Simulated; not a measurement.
The relaxed structure here is a generated cell of InP: the first start was made by placing the elements on the sites of a structure type, and the end was not matched to a known phase here, so it may be hypothetical. Known forms of InP include space group No. 216.

One stationary structure of InP. Calculation: PBEsol (plane waves to 420 eV, PAW, scalar-relativistic).

```
CELL_PARAMETERS angstrom
      3.84321     0.00000     0.00000
     -1.92160     3.32831     0.00000
      0.00000     0.00000    19.17563
ATOMIC_POSITIONS crystal
  P  0.00000 0.00000 0.25000
  P  0.00000 0.00000 0.75000
  P  0.33333 0.66667 0.58297
  P  0.66667 0.33333 0.08297
  P  0.66667 0.33333 0.41703
  P  0.33333 0.66667 0.91703
  In 0.00000 0.00000 0.00000
  In 0.00000 0.00000 0.50000
  In 0.33333 0.66667 0.16473
  In 0.66667 0.33333 0.66473
  In 0.66667 0.33333 0.83527
  In 0.33333 0.66667 0.33527
```

**Question.** Find the space group and the Wyckoff positions (tolerance 0.01 Å).

**Answer.** Space group P6₃/mmc (No. 194); a = b = 3.843 Å, c = 19.176 Å, α = β = 90.00°, γ = 120.00°

```tsv
atom	site	symmetry	x	y	z
P	2b	-6m2	0.0000	0.0000	0.2500
P	4f	3m.	0.6667	0.3333	0.0830
In	2a	-3m.	0.0000	0.0000	0.0000
In	4f	3m.	0.3333	0.6667	0.1647
```

This is the AFLOW prototype AB_hP12_194_af_bf (as in MoC).

**Question.** Give the shortest distances between elements (the closest pairs, up to four, under 3.6 Å).

**Answer.** In–P 2.72 Å; In–In 3.27 Å.

Volume per atom: 20.44 Å³
Band gap: zero (metallic)
Density of states at the Fermi level: about 0.30 states/eV/atom (0.05 eV Fermi–Dirac broadening, 11×11×2 k-mesh)

No spin polarisation in the result.

The run could not lose the symmetry of its start, so the end can be a saddle point.
